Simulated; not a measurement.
CuF, h-MgO type, relaxed with r2SCAN, was run under altered settings. All numbers are computed, without spin polarisation but where a row says otherwise.

```
Cu F
1.0
     3.50866    0.00000    0.00000
    -1.75433    3.03859    0.00000
     0.00000    0.00000    5.08252
Cu F
2 2
Direct
  0.33333 0.66667 0.25000
  0.66667 0.33333 0.75000
  0.66667 0.33333 0.25000
  0.33333 0.66667 0.75000
```

The base run's other keys:
```yaml
kpoints:
  mp_grid: { grid: [6, 6, 2] }
hamiltonian:
  xc: hse06
scf:
  occupations: { method: fermi_dirac, width: 0.02 }
  n_extra_bands: 5
```

It takes 23 iterations with 1043 plane waves at 420 eV and 14 k points, and leaves a mean stress of +3.56 GPa. The gap over this mesh is 0.629 eV.

Outcomes, with energy and stress as changes against the base:
```csv
setting,outcome,ΔF (meV/atom),Δ mean stress (GPa),gap on the mesh (eV),iterations
"PBE hybrid, exx coeff 0.05, omega 0.5 1/Å","converged, warned",–,+0.8,none,20
"PBE hybrid, exx coeff 0.35, omega 0.5 1/Å",converged,–,-0.1,0.473,24
basis.ecutrho_ratio: 2,"converged, warned",-3.4,+1.2,0.632,23
basis.ecutwfc: 0,refused,–,–,–,–
```
A dash marks a value that wasn't obtained or can't be compared. Stress is positive in compression. The base's mesh is coarse for a hybrid, so its own values aren't converged.

- PBE hybrid, exx coeff 0.05, omega 0.5 1/Å. That is 5 % exact exchange, screened with ω = 0.5 1/Å, against HSE06's 25 % screened at 0.208 1/Å. The mean stress moves by +0.8 GPa and the gap on the mesh by -0.629 eV (no gap is left). Totals of different functionals aren't comparable. Warned: filled band counts differ across k points.
- PBE hybrid, exx coeff 0.35, omega 0.5 1/Å. That is 35 % exact exchange, screened with ω = 0.5 1/Å, against HSE06's 25 % screened at 0.208 1/Å. The mean stress moves by -0.1 GPa and the gap on the mesh by -0.156 eV (to 0.473). Totals of different functionals aren't comparable.
- basis.ecutrho_ratio: 2. The free energy moves by -3.4 meV an atom, the mean stress by +1.2 GPa and the gap on the mesh by +0.003 eV (to 0.632). A density grid this coarse aliases the density, so the change is an error. Warned: cutoff below recommended.
- basis.ecutwfc: 0. It is rejected at once. Error: invalid value for `basis.ecutwfc`: must be finite and > 0; got 0 eV

The program warns that its thresholds are loose for a hybrid's stress.

Gaps or overlaps of about a tenth of an eV are at the limit of these meshes: between the points read a gap can be smaller or closed.

The meshes of the hybrids are coarse, so their gaps aren't converged to the digits shown.

Time and hardware: 4 of the runs behind this (inputs of 4 atoms) took 18 to 22 s of wall time each, on 4 threads (processor not recorded). Among them: HSE06 single point, 21 s. Launch command: `dft run input.yaml --threads 4 --pin off --max-ram 3686MiB --backend cpu --events-out ev --progress --plain --runs-dir out`. The program was a development build.
